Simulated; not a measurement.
Starting cell, hypothetical TaAs (CsCl type):

```
TaAs
1.0
    6.42904     0.00000     0.00000
    0.00000     3.21452     0.00000
    0.00000     0.00000     3.21452
Ta As
2 2
Direct
  0.00000   0.00000   0.00000
  0.50000   0.00000   0.00000
  0.25000   0.50000   0.50000
  0.75000   0.50000   0.50000
```

A phonon eigenvector at X = (0.5, 0.0, 0.0) is frozen into this cell: atom i moves by Q times the vector below, so Q is the largest atomic displacement, in Å. The cell is held. (q is in reciprocal vectors of the primitive cell; the cell shown is doubled to hold the pattern.)

```json
[
 {"atom": "As3", "x": "1.000", "y": "0.000", "z": "0.000"},
 {"atom": "As4", "x": "-1.000", "y": "0.000", "z": "0.000"}
]
```

Atoms not listed stay in place.

These are PBE (plane waves to 420 eV, PAW, scalar-relativistic) values and carry that method's errors. k mesh 7×14×14 (Γ-centred), Fermi-Dirac smearing 0.05 eV. The energy includes the smearing's −TS. With partly filled bands, energies and forces of such displacements shift with the k mesh and the smearing. Spin-orbit coupling is left out, though Ta is heavy. TaAs is run without spin polarisation. TaAs was placed on the CsCl prototype; in this space group it isn't among the measured cells at hand, so it is a hypothetical phase, unless it forms under other conditions. TaAs was relaxed with its symmetry unable to fall. The zero of ΔE is the undisplaced structure. The last digit holds for this mesh only.

```
Q (Å)    ΔE (meV/cell)
-------  -------------
-0.1000          116.9
-0.0833       withheld
-0.0667           51.7
-0.0500           29.0
-0.0333           12.9
-0.0167            3.2
0.0000             0.0
0.0167             3.2
0.0333            12.9
0.0500            29.0
0.0667            51.7
0.0833        withheld
0.1000           116.9
```

Fit an even polynomial form (powers 2, 4) to the given rows and predict ΔE at Q = -0.0833.

Least squares on the 11 given rows: ΔE = (11570)·Q² + (11770)·Q⁴, in meV/cell with Q in Å; root-mean-square residual 0.03 meV/cell. At -0.0833 the fit gives 80.8 meV/cell; the calculation gives 80.9 meV/cell, so the interpolation is off by -0.1 (-0.1 %). The quadratic term alone would give 80.3 meV/cell.

(For displaced atoms, the force is minus the slope of the energy, and its curvature is a force constant, which sets phonon frequencies.)
